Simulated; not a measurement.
**Zone-centre modes in Rb$_{2}$ScAgF$_{6}$**

Method: DFT PBE, scalar-relativistic, plane waves, PAW. Cutoff 420 eV, Γ-centred 6×6×6 k-points, Gaussian smearing of 0.05 eV. No spin polarisation.

The starting cell (relaxed at this level; it needn't be the usual structure):

```
Rb Sc Ag F
1.0
     0.00000    4.49100    4.49100
     4.49100    0.00000    4.49100
     4.49100    4.49100    0.00000
Rb Sc Ag F
2 1 1 6
Direct
  0.75000 0.75000 0.75000
  0.25000 0.25000 0.25000
  0.00000 0.00000 0.00000
  0.50000 0.50000 0.50000
  0.77395 0.22605 0.22605
  0.22605 0.22605 0.77395
  0.22605 0.77395 0.77395
  0.22605 0.77395 0.22605
  0.77395 0.22605 0.77395
  0.77395 0.77395 0.22605
```

Harmonic modes by finite displacements of 0.02 Å, without the LO–TO term.

Task: At this geometry, is the structure stable against these modes?

Result: No: 3 modes are unstable, the strongest at 51i cm⁻¹.

Task: List the wavenumbers in cm⁻¹.

Result: 51i, 51i, 51i, 0, 0, 0, 57, 57, 57, 58, 58, 58, 96, 96, 96, 107, 107, 107, 209, 209, 209, 245, 245, 245, 344, 344, 426, 426, 426, 501.

Cost: 1 run of about 3 core-minutes, on Arm Neoverse V2 (shared hosts).